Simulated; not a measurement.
AlRu:
```xyz
2
Lattice="2.9763 0.0000 0.0000 0.0000 2.9763 0.0000 0.0000 0.0000 2.9763" Properties=species:S:1:pos:R:3 pbc="T T T"
Ru     0.0000     0.0000     0.0000
Al     1.4881     1.4881     1.4881
```

Relaxed with PBEsol.

Decompose the optical modes at the zone centre into irreducible representations, and say which are infrared and Raman allowed.

Point group m-3m: Γ_opt = T1u. Infrared: T1u. Raman: none.

Assign frequencies (DFPT, DFT-PBEsol with PAW potentials).

T1u 321 cm⁻¹.

Space group Pm-3m (CsCl type). The PBEsol relaxation kept the symmetry of its start; of distortions, only those at the zone centre were tested. No spin polarisation was allowed. As this level gives no gap, phonon frequencies hold no LO–TO term and depend on the k-mesh and smearing (Fermi–Dirac, 0.1 eV here).

Potentials: the later of the program's two PAW sets.
